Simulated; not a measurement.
LaC2:
Space group I4/mmm (No. 139); a = 3.8591 Å, b = 3.8591 Å, c = 6.4950 Å, α = 90.00°, β = 90.00°, γ = 90.00°

```csv
atom,site,symmetry,x,y,z
La,2a,4/mmm,0.0000,0.0000,0.0000
C,4e,4mm,0.0000,0.0000,0.4011
```
(The calculation used a cell of 3 atoms; values per cell refer to that cell.)

Relaxed with LDA.

Question: Decompose the optical modes at the zone centre into irreducible representations, and say which are infrared and Raman allowed.

Answer: Point group 4/mmm: Γ_opt = A1g + A2u + Eg + Eu. Infrared: A2u, Eu. Raman: A1g, Eg.

Question: Assign frequencies (DFPT, LDA (plane waves, PAW)).

Answer: Eu 297, A2u 344, Eg 361, A1g 1687 cm⁻¹.

The first step of the workflow began from a Materials Project structure, measured or hypothetical; the Crystallography Open Database files this formula in space group No. 139, but the cells were not matched. Its standing as an ambient phase is unchecked. Symmetry was held in the LDA relaxation; its stability against distortions is not shown here. As this level gives no gap, phonon frequencies hold no LO–TO term and depend on the k-mesh and smearing (Fermi–Dirac, 0.1 eV here). Spin–orbit coupling is left out wherever it is not named.

Potentials: the later of the program's two PAW sets.
